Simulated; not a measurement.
Here is the system:

CsI:
```xyz
2
Lattice="4.6664 0.0000 0.0000 0.0000 4.6664 0.0000 0.0000 0.0000 4.6664" Properties=species:S:1:pos:R:3 pbc="T T T"
Cs     0.0000     0.0000     0.0000
I      2.3332     2.3332     2.3332
```

This is the PBE-relaxed structure.

Problem. All from PBE (plane waves, PAW), unless another level is named. Estimate the Bader charges.

Solution. Cs +0.81, I -0.81 e.

Space group Pm-3m (CsCl type). The cell was relaxed with PBE under the symmetry of its start. Spin–orbit coupling is left out wherever it is not named.

Potentials: the later of the program's two PAW sets.
